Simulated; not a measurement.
ZrAs$_{4}$Ge$_{2}$:
```yaml
crystal:
  lattice:
    - [3.86357, 0.00000, 0.00000]
    - [-1.93179, 3.34595, 0.00000]
    - [0.00000, 0.00000, 47.00000]
  atoms:
    - { symbol: As, position: [0.33333, 0.66667, 0.39190] }
    - { symbol: Ge, position: [0.66667, 0.33333, 0.41547] }
    - { symbol: As, position: [0.66667, 0.33333, 0.46701] }
    - { symbol: Zr, position: [0.00000, 0.00000, 0.50000] }
    - { symbol: As, position: [0.33333, 0.66667, 0.53299] }
    - { symbol: Ge, position: [0.33333, 0.66667, 0.58453] }
    - { symbol: As, position: [0.66667, 0.33333, 0.60810] }
```
The layer is periodic in x and y and isolated along z.

Relaxed with PBE. Special points in fractions of this cell's reciprocal vectors: Γ (0.000, 0.000, 0.000); M (0.500, 0.000, 0.000); K (0.333, 0.333, 0.000).

**Question.** List the band energies nearest the Fermi level at these points for PBE with spin–orbit coupling (plane waves, PAW).

**Answer.** In eV from the Fermi level; about four levels below and three above (degenerate sets whole), none deeper than 8.9 eV; points with the same levels are listed once.

| k | below | above |
|---|---|---|
| Γ | -1.09 -1.09 -0.99 -0.99 | 0.17 0.17 0.47 0.47 |
| M | -0.32 -0.32 -0.27 -0.27 | 0.78 0.78 1.13 1.13 |
| K | -1.72 -1.72 -1.48 -1.48 | 0.98 0.98 1.07 1.07 |

Space group P-3m1 (MA2Z4 (octahedral core, outer Z over the far inner Z)-type). The layer was typed in or built on a layer type; whether it exists free-standing was not checked. The PBE relaxation kept the symmetry of its start; its stability against distortions is not shown here. No spin polarisation was allowed.

Potentials: the later of the program's two PAW sets.
